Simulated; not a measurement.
MgS (wurtzite, P6_3mc) at seven volumes, plane-wave PAW PBEsol, shape and atoms relaxed at each. One row is withheld.

| V (Å³/atom) | P (GPa) | gap on the k-mesh (eV) |
|---|---|---|
| 20.519 | 6.37 | 3.62 |
| 21.196 | 4.00 | 3.56 |
| 21.872 | 1.85 | 3.44 |
| 22.549 | 0.00 | 3.31 |
| 23.225 | ? | ? |
| 23.901 | -2.98 | 3.04 |
| 24.578 | -4.17 | 2.92 |

Question: Fit the shown pressures and predict the withheld one.

Answer: P = (3/2)B₀(x^(7/2) − x^(5/2))[1 + (3/4)(B′ − 4)(x − 1)] with x = (V₀/V)^(2/3). Least squares on the six rows gives V₀ = 22.556 Å³/atom, B₀ = 56.9 GPa, B′ = 3.61. At V = 23.225, x = 0.9807 and P = -1.58 GPa. The run itself gave -1.61 GPa.

Question: Do the same for the gap.

Answer: A parabola in y = ln(V/V₀) gives E_g = 3.32 + (-4.1)y + (-8)y² eV; at y = 0.0292 that is 3.19 eV. The run gave 3.17 eV.

The workflow started from a Materials Project entry (that database holds measured and hypothetical structures alike); the Crystallography Open Database copy checked does not list it. COD files the formula under space group No. 225, so this cell is another polymorph or a model. Its standing as an ambient phase is unchecked. The PBEsol relaxation kept the symmetry of its start; phonons on a q-mesh show no instability.

Potentials: the later of the program's two PAW sets.
